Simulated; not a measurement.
MgF$_{2}$:
```cif
data_F4Mg2
_chemical_formula_sum 'Mg2 F4'
_space_group_name_H-M_alt 'P42/mnm'
_space_group_IT_number 136
_space_group_name_Hall '-P 4n 2n'
_cell_length_a 4.64037
_cell_length_b 4.64037
_cell_length_c 3.05489
_cell_angle_alpha 90.000
_cell_angle_beta 90.000
_cell_angle_gamma 90.000
loop_
_atom_site_label
_atom_site_type_symbol
_atom_site_symmetry_multiplicity
_atom_site_Wyckoff_symbol
_atom_site_fract_x
_atom_site_fract_y
_atom_site_fract_z
_atom_site_occupancy
Mg1 Mg 2 a 0.00000 0.00000 0.00000 1
F1 F 4 f 0.30343 0.30343 0.00000 1
```

Relaxed at zero pressure with HSE06 (plane waves, PAW).

Question: The volume is raised by 6 % and shape and atoms relax at that volume. What pressure results, and how do the axes share the change?

Answer: -5.1 GPa; a 2.2 %, b 2.2 %, c 1.5 %; the energy rises by 11 meV/atom.

Question: The gap sampled on the k-mesh is 9.40 eV before. And after?

Answer: 9.00 eV.

Question: Give the new structure.

Answer: 
Space group P4₂/mnm (No. 136); a = 4.7432 Å, b = 4.7432 Å, c = 3.0993 Å, α = 90.00°, β = 90.00°, γ = 90.00°

```
atom  site  symmetry       x       y       z
----  ----  --------  ------  ------  ------
Mg      2a      m.mm  0.0000  0.0000  0.0000
F       4f      m.2m  0.3050  0.3050  0.0000
```

The phase is kept; no other phase was compared at this pressure.

Space group P4_2/mnm (rutile). The HSE06 relaxation kept the symmetry of its start.

Potentials: the later of the program's two PAW sets.
